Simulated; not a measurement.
Level of theory: DFT, PBEsol, scalar-relativistic, no spin polarisation; plane waves to 420 eV with PAW datasets, Γ-centred 10×10×10 mesh, 0.05 eV Gaussian smearing. The datasets are the program's generated set soft_2.

A crystal of composition XN2, relaxed at this level of theory, gives this pattern between 10° and 80°.

Cu Kα1 powder pattern (kinematic, no thermal factors).
2θ (°) (relative intensity): 27.48 (100), 31.84 (39), 45.65 (49), 54.11 (49), 56.73 (12), 66.53 (8), 73.42 (21), 75.66 (16)

Question: Which lattice and cell does the pattern come from?

Answer: Cubic, space group Fm-3m (No. 225), a = 5.617 Å, b = 5.617 Å, c = 5.617 Å, α = 90.00°, β = 90.00°, γ = 90.00°. The line positions fix the lattice at most, not the space group, and lines under 1 % of the strongest aren't listed; this is the group of the computed cell.

A compound XN2 has these computed properties.

```yaml
Band_gap: zero (metallic)
Density_of_states_at_the_Fermi_level: 0.86 states/(eV·atom)
f_electrons_orthogonalised_atomic_orbitals: X 0.86
Formation_energy_from_the_elements_0_K_uncorrected: -0.64 eV/atom
Bulk_modulus_Birch–Murnaghan: 164 GPa
Pressure_derivative_B0′: 4.1
```

Sites: X on 4a, N on 8c.

Question: Which element is X?
A. Ac
B. Ra
C. Pa
D. Th

Answer: D. X is Th, so the compound is ThN2.

The structure was built from a prototype; whether the compound forms in it isn't claimed.

Scalar-relativistic only: spin–orbit splittings of the heavy atoms' levels are missing.

Time and hardware: 5 of the runs behind this (PBEsol single point; inputs of 3 atoms) needed 0.6 to 2.1 s of wall time each (median 0.62 s), on 4 threads of Arm Neoverse V2. Launch command: `dft run input.yaml --threads 4 --pin off --max-ram 4096MiB --backend cpu --events-out ev --progress --plain --runs-dir out`. The hosts were shared with other jobs. The program was a development build.
